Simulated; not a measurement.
A starting guess for Mg:

```yaml
crystal:
  lattice:
    - [3.20930, 0.00000, 0.00000]
    - [-1.60465, 2.77934, 0.00000]
    - [0.00000, 0.00000, 5.21060]
  atoms:
    - { symbol: Mg, position: [0.33333, 0.66667, 0.25000] }
    - { symbol: Mg, position: [0.66667, 0.33333, 0.75000] }
```

Question: What pressure does plane-wave PAW r²SCAN find here?

Answer: -1.1 GPa.

Question: Cell and atoms are relaxed under the start's symmetry. What changes?

Answer: The volume shrinks by 3.0 % and the energy changes by -3 meV/atom; space group P6_3/mmc. Structure at the end of this first relaxation, on a coarse k-mesh:
```yaml
crystal:
  lattice:
    - [3.19035, 0.00000, 0.00000]
    - [-1.59517, 2.76292, 0.00000]
    - [0.00000, 0.00000, 5.11461]
  atoms:
    - { symbol: Mg, position: [0.33333, 0.66667, 0.25000] }
    - { symbol: Mg, position: [0.66667, 0.33333, 0.75000] }
```

The r²SCAN relaxation kept the symmetry of its start.

Potentials: the later of the program's two PAW sets.
